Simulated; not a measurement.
Formation energies at 0 K from the unnamed program at the PBE level (PAW), against the elements in the same set-up, with no fitted corrections:

| phase | ΔH_f (eV/atom) |
|---|---|
| TePb, rock salt | -0.405 |
| TeSe2, C2 (Te on 2b, Se on 4c) | -0.010 |
| PbSe, rock salt | -0.563 |
| TePb2Se, R-3m (Te on 3b, Pb on 6c, Se on 3a) | -0.477 |

**Question.** Is TePb2Se, R-3m (Te on 3b, Pb on 6c, Se on 3a) stable against these phases and the elements?

**Answer.** The lowest competing mixture is 0.50 TePb + 0.50 PbSe (fractions of atoms) at -0.484 eV/atom, so it lies 7 meV/atom above it and would decompose. The full set behind this holds at least three quarters of the ordered compounds of these elements in the selection from the Crystallography Open Database that was checked; others could change the result.

Standing as an ambient phase not checked: TePb2Se, R-3m (Te on 3b, Pb on 6c, Se on 3a); TeSe2, C2 (Te on 2b, Se on 4c). Weakly bound layers, chains or molecules computed without a dispersion correction, so cells and soft constants are ill determined: TeSe2, C2 (Te on 2b, Se on 4c). Perhaps ordered models of mixed-site phases: TePb2Se, R-3m (Te on 3b, Pb on 6c, Se on 3a). All cells were relaxed under the symmetry of their starts (and spin orders); stability against distortions was not tested throughout. Scalar-relativistic: spin–orbit coupling is off unless named, which matters more the heavier the elements.

Potentials: the later of the program's two PAW sets.

Formation energies count from the lowest solids of the elements computed at the same level, not from gases.
